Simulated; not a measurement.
TiRh₃:
Space group I4/mmm (No. 139); a = b = 3.826 Å, c = 7.548 Å, α = β = γ = 90.00°

```tsv
atom	site	symmetry	x	y	z
Rh	2b	4/mmm	0.0000	0.0000	0.5000
Rh	4d	-4m2	0.0000	0.5000	0.2500
Ti	2a	4/mmm	0.0000	0.0000	0.0000
```
(The calculation used a cell of 4 atoms; values per cell refer to that cell.)

This is the PBEsol-relaxed structure.

Q: All from PBEsol (plane waves, PAW), unless another level is named. Estimate the bulk modulus (Birch–Murnaghan fit).

A: 253 GPa.

Q: Next, the highest zone-centre frequency?

A: 217 cm⁻¹.

The cell is a constructed one: a structure type filled with these elements; neither database checked (COD, Materials Project) lists it. COD files the formula under space group No. 221, so this cell is another polymorph or a model. Its standing as an ambient phase is unchecked. The PBEsol relaxation kept the symmetry of its start; of distortions, only those at the zone centre were tested. No spin polarisation was allowed. As this level gives no gap, phonon frequencies hold no LO–TO term and depend on the k-mesh and smearing (Fermi–Dirac, 0.1 eV here). Axis ratios of metals converge slowly with the k-mesh, so a and c are less sure than the volume.

Potentials: the earlier of the program's two PAW sets. The files were generated under PBE; for other functionals the program regenerates the frozen cores, and for LDA and PBEsol the local potential too.
